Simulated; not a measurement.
NbAs4Si2:
```xyz
7
Lattice="3.6819 0.0000 0.0000 -1.8410 3.1886 0.0000 0.0000 0.0000 46.0000" Properties=species:S:1:pos:R:3 pbc="T T F"
As     0.0000     2.1258    18.0213
Si     1.8410     1.0629    19.1069
As     1.8410     1.0629    21.4540
Nb     0.0000     0.0000    23.0000
As     1.8410     1.0629    24.5460
Si     1.8410     1.0629    26.8931
As     0.0000     2.1258    27.9787
```
The layer is periodic in x and y and isolated along z.

Relaxed with PBE.

Q: All from DFT-PBE with PAW potentials, unless another level is named. Give the electronic character.

A: metallic.

Q: Next, the gap with spin–orbit coupling?

A: none.

Q: What about the work function?

A: 4.95 eV.

Space group P-6m2 (MA2Z4 (prismatic core, outer Z over the empty site)-type). The layer was typed in or built on a layer type; whether it exists free-standing was not checked. The cell was relaxed with PBE under the symmetry of its start; its stability against distortions is not shown here. The workflow began spin-polarised and lost its moments. The cell computed holds one magnetic atom, so no antiferromagnetic order was within reach. Scalar-relativistic: spin–orbit coupling is off unless named, which matters more the heavier the elements.

Potentials: the later of the program's two PAW sets.
